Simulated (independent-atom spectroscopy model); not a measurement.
**Ba₃Yb₄O₉: microprobe k-ratios**

Material: Ba₃Yb₄O₉, density 7.912 g/cm³ (from a cell in the Crystallography Open Database). Simulated microprobe data: single-scattering Monte Carlo (8000 tracks, Dirac elastic cross sections, Joy-Luo stopping), k-ratios against notional pure-element standards, absorption on the way out, no fluorescence or Coster-Kronig feeding. H to Be give no line. Absorption of lines under 1 keV comes from tables that are poor there, so their k-ratios are uncertain by tens of per cent; lines near an edge of the matrix are ill-defined too.

Beam 20 keV at normal incidence, take-off angle 52.5°.

| line | mass share (%) | k-ratio | k / mass fraction | escaping fraction | mean depth (nm) |
| --- | --- | --- | --- | --- | --- |
| Ba Lα | 33.0 | 0.301 | 0.91 | 0.87 | 320 |
| Yb Lα | 55.5 | 0.505 | 0.91 | 0.94 | 270 |
| O Kα | 11.5 | 0.0606 | 0.53 | 0.23 | 390 |

Run: 0.98 s of CPU time on 1 thread of Intel(R) Xeon(R) Processor @ 2.60GHz (shared host), peak memory 0.87 GiB. The time includes the standards where they had not yet been cached.
